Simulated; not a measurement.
A starting guess for SiMo:

```yaml
crystal:
  lattice:
    - [3.07566, 0.00000, 0.00000]
    - [0.00000, 3.07566, 0.00000]
    - [0.00000, 0.00000, 3.07566]
  atoms:
    - { symbol: Mo, position: [0.00000, 0.00000, 0.00000] }
    - { symbol: Si, position: [0.50000, 0.50000, 0.50000] }
```

**Question.** What pressure does DFT-PBEsol with PAW potentials find here?

**Answer.** -11.6 GPa.

**Question.** Cell and atoms are relaxed under the start's symmetry. What changes?

**Answer.** The volume shrinks by 5.7 % and the energy changes by -31 meV/atom; space group Pm-3m. Structure at the end of this first relaxation, on a coarse k-mesh:
```yaml
crystal:
  lattice:
    - [3.01658, 0.00000, 0.00000]
    - [0.00000, 3.01658, 0.00000]
    - [0.00000, 0.00000, 3.01658]
  atoms:
    - { symbol: Mo, position: [0.00000, 0.00000, 0.00000] }
    - { symbol: Si, position: [0.50000, 0.50000, 0.50000] }
```

The cell is a constructed one: a structure type filled with these elements; neither database checked (COD, Materials Project) lists it. Whether it is the stable phase at ambient conditions was not checked. Symmetry was held in the PBEsol relaxation; its stability against distortions is not shown here. The run is not spin-polarised.

Potentials: the earlier of the program's two PAW sets. The files were generated under PBE; for other functionals the program regenerates the frozen cores, and for LDA and PBEsol the local potential too.
